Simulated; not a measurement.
A relaxation computed with an electronic-structure code, from input to last step.

```yaml
crystal:
  lattice:
    - [5.552076043, -3.7309679197, -0.0531140946]
    - [5.552076043, 3.7309679197, -0.0531140946]
    - [-3.2250268708, 0.0, 7.9552911464]
  atoms:
    - { symbol: Ba, position: [0.4025439807, 0.5974560193, 0.75] }
    - { symbol: Ba, position: [0.5974560193, 0.4025439807, 0.25] }
    - { symbol: H, position: [0.2727732059, 0.8686765267, 0.1238668028] }
    - { symbol: H, position: [0.8686765267, 0.2727732059, 0.6238668028] }
    - { symbol: H, position: [0.7272267941, 0.1313234733, 0.8761331972] }
    - { symbol: H, position: [0.1212566785, 0.7176672516, 0.0487145772] }
    - { symbol: H, position: [0.8787433215, 0.2823327484, 0.9512854228] }
    - { symbol: H, position: [0.7176672516, 0.1212566785, 0.5487145772] }
    - { symbol: I, position: [0.2280762919, 0.1932784431, 0.8506577017] }
    - { symbol: I, position: [0.8067215569, 0.7719237081, 0.6493422983] }
    - { symbol: I, position: [0.1932784431, 0.2280762919, 0.3506577017] }
    - { symbol: I, position: [0.7719237081, 0.8067215569, 0.1493422983] }
    - { symbol: O, position: [0.272212137, 0.7178895133, 0.0571866506] }
    - { symbol: O, position: [0.727787863, 0.2821104867, 0.9428133494] }
    - { symbol: O, position: [0.7178895133, 0.272212137, 0.5571866506] }
basis:
  ecutwfc: 420
kpoints:
  mp_grid: { grid: [4, 4, 4] }
hamiltonian:
  xc: pbe
  dispersion: d3bj
scf:
  occupations: { method: gaussian, width: 0.02 }
output:
  forces: true
  stress: true
  eigenvalues: true
relax:
  adjacent_minimum: "off"
  f_tol: 0.04
  max_steps: 60
  cell: { stress_tol: 0.2 }
```

```bash
dft run input.yaml --threads 4 --pin off --max-ram 9216MiB --backend cpu --events-out ev --progress --plain --runs-dir out
```

Level of theory: DFT PBE+D3(BJ), scalar-relativistic, plane waves, PAW.

Of 6 frames 6 are shown, positions in Å and forces in eV/Å; the SCF threshold varies from step to step. Steps run on the plane waves of an earlier cell, with a Pulay correction in the pressure. The basis is chosen afresh for the last frame, the zero of the energies, and can be on the way; energy and pressure step there, also at an unchanged geometry.

```xyz
15
Lattice="5.5521 -3.7310 -0.0531 5.5521 3.7310 -0.0531 -3.2250 0.0000 7.9553" Properties=species:S:1:pos:R:3:forces:R:3 pbc="T T T" step=1 free_energy_over_end_meV_per_atom=9.48 pressure_GPa=-0.66
Ba    3.1333    0.7272    5.9134   -0.0800   -0.0530    0.2550
Ba    4.7458   -0.7272    1.9357    0.0660   -0.2240   -0.2160
H     5.9379    2.2233    0.9248    0.0500    0.0150    0.0420
H     4.3254   -2.2233    4.9024    0.0350   -0.0240   -0.0080
H     1.9412   -2.2233    6.9243   -0.0240    0.0060    0.0190
H     4.5007    2.2252    0.3430   -0.0860    0.0580    0.0370
H     3.3785   -2.2252    7.5061    0.0270    0.0130    0.0400
H     2.8881   -2.2252    4.3206   -0.0110    0.0180   -0.0540
I    -0.4040   -0.1298    6.7448   -0.0200   -0.0230   -0.0700
I     6.6706   -0.1298    5.0819   -0.1660    0.0940   -0.1040
I     1.2085    0.1298    2.7672    0.2150    0.0700    0.0850
I     8.2831    0.1298    1.1042    0.0400   -0.0100   -0.0370
O     5.3127    1.6628    0.4023   -0.0210   -0.0810    0.0000
O     2.5664   -1.6628    7.4467   -0.0310    0.0560   -0.0290
O     3.7002   -1.6628    4.3800    0.0050    0.0860    0.0380
15
Lattice="5.4345 -3.7328 -0.1299 5.3963 3.6756 -0.1160 -3.2456 0.0313 7.9604" Properties=species:S:1:pos:R:3:forces:R:3 pbc="T T T" step=2 free_energy_over_end_meV_per_atom=5.43 pressure_GPa=0.77
Ba    2.9307    0.7012    5.9909    0.0530    0.0580   -0.4000
Ba    4.6382   -0.8911    1.7648   -0.0480    0.2500    0.4180
H     5.7948    2.1938    0.9002   -0.0120   -0.0660    0.0980
H     4.1831   -2.2204    4.8002   -0.0560    0.1120   -0.0280
H     1.7892   -2.2258    6.8505   -0.0810   -0.0490   -0.1570
H     4.3547    2.1883    0.3256   -0.0990    0.0110    0.0950
H     3.2258   -2.2247    7.4320    0.0890   -0.0150   -0.0220
H     2.7524   -2.1774    4.2117   -0.0200    0.0630    0.0200
I    -0.4829   -0.1440    6.6815   -0.1180    0.0930   -0.0110
I     6.3041   -0.0675    4.8739    0.1420    0.0720    0.0940
I     1.3207    0.1733    2.7795   -0.0270    0.0700   -0.1060
I     8.0649    0.0976    0.9847    0.0970   -0.1970    0.0020
O     5.1598    1.6184    0.4047   -0.0060    0.1040    0.0170
O     2.4182   -1.6582    7.3586    0.0720   -0.2210   -0.0060
O     3.5605   -1.6167    4.3213    0.0130   -0.2850   -0.0140
15
Lattice="5.4777 -3.7566 -0.1197 5.4458 3.7092 -0.1168 -3.2656 0.0168 7.9851" Properties=species:S:1:pos:R:3:forces:R:3 pbc="T T T" step=3 free_energy_over_end_meV_per_atom=1.59 pressure_GPa=0.00
Ba    2.9617    0.6955    5.9504    0.0040    0.0250   -0.0590
Ba    4.6877   -0.8386    1.8354   -0.0270   -0.0020    0.0470
H     5.8657    2.1894    0.9051   -0.0200   -0.0510    0.0300
H     4.2041   -2.2324    4.8231    0.0010    0.0100    0.0140
H     1.8038   -2.2236    6.8638   -0.0210   -0.0240   -0.0120
H     4.4088    2.1699    0.3672   -0.0310    0.0470    0.0460
H     3.2413   -2.2494    7.4501    0.0300    0.0030    0.0120
H     2.7712   -2.1920    4.2351   -0.0010    0.0250   -0.0230
I    -0.5151   -0.1344    6.6963    0.0040    0.0030    0.0000
I     6.3904   -0.0543    4.9122    0.0140    0.0230    0.0590
I     1.3167    0.1859    2.7468    0.0380    0.0350    0.0080
I     8.1578    0.0460    1.0419    0.0890    0.0150   -0.0900
O     5.2337    1.6208    0.3976   -0.0430    0.0250    0.0320
O     2.4327   -1.6804    7.4012   -0.0150   -0.0550   -0.0740
O     3.5884   -1.6412    4.3243   -0.0210   -0.0790    0.0110
15
Lattice="5.4462 -3.7778 -0.1475 5.4428 3.7731 -0.1730 -3.3157 -0.0258 7.9821" Properties=species:S:1:pos:R:3:forces:R:3 pbc="T T T" step=4 free_energy_over_end_meV_per_atom=0.41 pressure_GPa=0.00
Ba    2.8922    0.6886    5.9074   -0.0260    0.0330   -0.0240
Ba    4.6471   -0.8449    1.7934    0.0070    0.0150   -0.0030
H     5.9023    2.1128    0.9151   -0.1230   -0.0060   -0.0400
H     4.0842   -2.3018    4.7748    0.0320   -0.0460    0.0460
H     1.7515   -2.2664    6.8030   -0.0120   -0.0330   -0.0300
H     4.4221    2.2477    0.4511   -0.0440    0.0240   -0.0170
H     3.1848   -2.2681    7.4072    0.0040   -0.0180   -0.0240
H     2.6729   -2.1832    4.1392    0.0370   -0.0270    0.0260
I    -0.5701   -0.1679    6.6549   -0.0170   -0.0100   -0.0220
I     6.3109   -0.0270    4.8417   -0.0110   -0.0130    0.0170
I     1.3396    0.2422    2.6946    0.0350    0.0160    0.0160
I     8.1599    0.1090    0.9235    0.0170   -0.0090   -0.0150
O     5.1974    1.6288    0.4159    0.1510   -0.0120    0.0920
O     2.3721   -1.7088    7.3347    0.0170    0.0290    0.0340
O     3.5125   -1.6788    4.2658   -0.0690    0.0580   -0.0560
15
Lattice="5.4417 -3.7981 -0.1431 5.4336 3.7863 -0.1663 -3.3041 -0.0212 7.9602" Properties=species:S:1:pos:R:3:forces:R:3 pbc="T T T" step=5 free_energy_over_end_meV_per_atom=-0.05 pressure_GPa=-0.02
Ba    2.8822    0.7030    5.8956   -0.0040   -0.0040   -0.0010
Ba    4.6599   -0.8540    1.7919    0.0060   -0.0100    0.0010
H     5.8526    2.1552    0.9556   -0.0170   -0.0020   -0.0060
H     4.0952   -2.3006    4.7736   -0.0110    0.0070   -0.0030
H     1.7610   -2.2784    6.7774    0.0110    0.0150    0.0070
H     4.3875    2.2266    0.4468    0.0000   -0.0030    0.0140
H     3.1977   -2.2800    7.3679   -0.0190    0.0180   -0.0060
H     2.6811   -2.2179    4.1452    0.0180   -0.0010    0.0000
I    -0.5663   -0.1789    6.6158    0.0090    0.0110    0.0020
I     6.3013   -0.0409    4.8464    0.0000   -0.0030    0.0070
I     1.3818    0.2690    2.6851   -0.0060    0.0020   -0.0130
I     8.1596    0.1153    0.9144    0.0030   -0.0060   -0.0080
O     5.1830    1.6305    0.4530   -0.0030    0.0120    0.0040
O     2.3840   -1.7193    7.3076    0.0160   -0.0310   -0.0110
O     3.5103   -1.6934    4.2567   -0.0040   -0.0060    0.0120
15
Lattice="5.4417 -3.7981 -0.1431 5.4336 3.7863 -0.1663 -3.3041 -0.0212 7.9602" Properties=species:S:1:pos:R:3:forces:R:3 pbc="T T T" step=6 free_energy_over_end_meV_per_atom=0.00 pressure_GPa=-0.03
Ba    2.8822    0.7030    5.8956   -0.0030   -0.0040   -0.0010
Ba    4.6599   -0.8540    1.7919    0.0060   -0.0100    0.0010
H     5.8526    2.1552    0.9556   -0.0170   -0.0020   -0.0060
H     4.0952   -2.3006    4.7736   -0.0100    0.0070   -0.0020
H     1.7610   -2.2784    6.7774    0.0110    0.0160    0.0060
H     4.3875    2.2266    0.4468   -0.0010   -0.0030    0.0140
H     3.1977   -2.2800    7.3679   -0.0180    0.0180   -0.0060
H     2.6811   -2.2179    4.1452    0.0180   -0.0010    0.0000
I    -0.5663   -0.1789    6.6158    0.0090    0.0110    0.0020
I     6.3013   -0.0409    4.8464    0.0000   -0.0030    0.0070
I     1.3818    0.2690    2.6851   -0.0060    0.0020   -0.0130
I     8.1596    0.1153    0.9144    0.0030   -0.0060   -0.0080
O     5.1830    1.6305    0.4530   -0.0030    0.0120    0.0040
O     2.3840   -1.7193    7.3076    0.0160   -0.0310   -0.0110
O     3.5103   -1.6934    4.2567   -0.0040   -0.0060    0.0120
```

It took 2.4 min on 4 threads of Arm Neoverse V2, on a shared host, peak memory 1.2 GiB.